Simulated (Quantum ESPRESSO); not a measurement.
Field gradients of BaReH9 from the PAW reconstruction of the field gradient on a scalar-relativistic PBE ground state (a modified build of Quantum ESPRESSO, JTH datasets). The input of pw.x:

```
&CONTROL
  calculation = 'scf'
  prefix = 'x'
  pseudo_dir = './pseudo'
  outdir = './out'
  tprnfor = .true.
/
&SYSTEM
  ibrav = 0
  nat = 22
  ntyp = 3
  ecutwfc = 60
  ecutrho = 240
  occupations = 'fixed'
  nbnd = 38
/
&ELECTRONS
  conv_thr = 1e-11
/
ATOMIC_SPECIES
Ba 137.327 Ba.GGA_PBE-JTH.UPF
Re 186.207 Re.GGA_PBE-JTH.UPF
H 1.008 H.GGA_PBE-JTH.UPF
CELL_PARAMETERS angstrom
    5.172987779673     0.000000000000     0.000000000000
   -2.586493889837     4.479938830664     0.000000000000
    0.000000000000     0.000000000000     9.884279400000
ATOMIC_POSITIONS crystal
Ba     0.000000000000     0.000000000000     0.500000000000
Ba     0.000000000000     0.000000000000     0.000000000000
Re     0.666666666667     0.333333333333     0.750000000000
Re     0.333333333333     0.666666666667     0.250000000000
H      0.531171670150     0.062343340300     0.872051688300
H      0.468828329850     0.937656659700     0.127948311700
H      0.468828329850     0.531171670150     0.372051688300
H      0.531171670150     0.468828329850     0.627948311700
H      0.937656659700     0.468828329850     0.872051688300
H      0.062343340300     0.531171670150     0.127948311700
H      0.468828329850     0.937656659700     0.372051688300
H      0.531171670150     0.062343340300     0.627948311700
H      0.531171670150     0.468828329850     0.872051688300
H      0.468828329850     0.531171670150     0.127948311700
H      0.062343340300     0.531171670150     0.372051688300
H      0.937656659700     0.468828329850     0.627948311700
H      0.293405158000     0.146702579000     0.750000000000
H      0.706594842000     0.853297421000     0.250000000000
H      0.146702579000     0.293405158000     0.250000000000
H      0.853297421000     0.706594842000     0.750000000000
H      0.853297421000     0.146702579000     0.750000000000
H      0.146702579000     0.853297421000     0.250000000000
K_POINTS automatic
5 5 3 0 0 0
```
The cell was made here from a computed Materials Project entry: strained by +2 % along the unique axis and by -1 % across it, atoms relaxed (PBE without dispersion, pw.x of Quantum ESPRESSO, symmetry kept). The parent is BaReH9 in P6₃/mmc; whether this form has been observed was not checked. Stability against distortions was not tested. The run has no spin polarisation.

Vzz is the sum of three terms, each taken along its main axis: the smooth valence density, the ions (nucleus and frozen core) with the augmentation charges of all other spheres, and the all-electron minus smooth density in the atom's own sphere. The split hangs on the datasets.  Cores are frozen. Against all-electron runs on small test molecules, this scheme's |Vzz| missed by −3 to +1 % on H. Ba, Re had no test against all-electron runs. Spin–orbit coupling is left out, a limit on Ba, Re.

```tsv
site	smooth valence density	ions and other spheres	own sphere	Vzz (a.u.)
Ba (atoms 1, 2)	-0.055	0.052	___	___
Re (atoms 3, 4)	0.004	-0.004	___	___
H1 (atoms 5, 6, 7, 8, 9, 10, …)	-0.630	0.747	___	___
H2 (atoms 17, 18, 19, 20, 21, 22)	-0.733	0.867	___	___
```

Problem. Some entries are withheld; supply them.

Solution. 
- Ba (atoms 1, 2), own sphere: -0.337
- Ba (atoms 1, 2), Vzz (a.u.): -0.340
- Re (atoms 3, 4), own sphere: 0.508
- Re (atoms 3, 4), Vzz (a.u.): 0.508
- H1 (atoms 5, 6, 7, 8, 9, 10, …), own sphere: 0.000
- H1 (atoms 5, 6, 7, 8, 9, 10, …), Vzz (a.u.): 0.117
- H2 (atoms 17, 18, 19, 20, 21, 22), own sphere: 0.000
- H2 (atoms 17, 18, 19, 20, 21, 22), Vzz (a.u.): 0.134
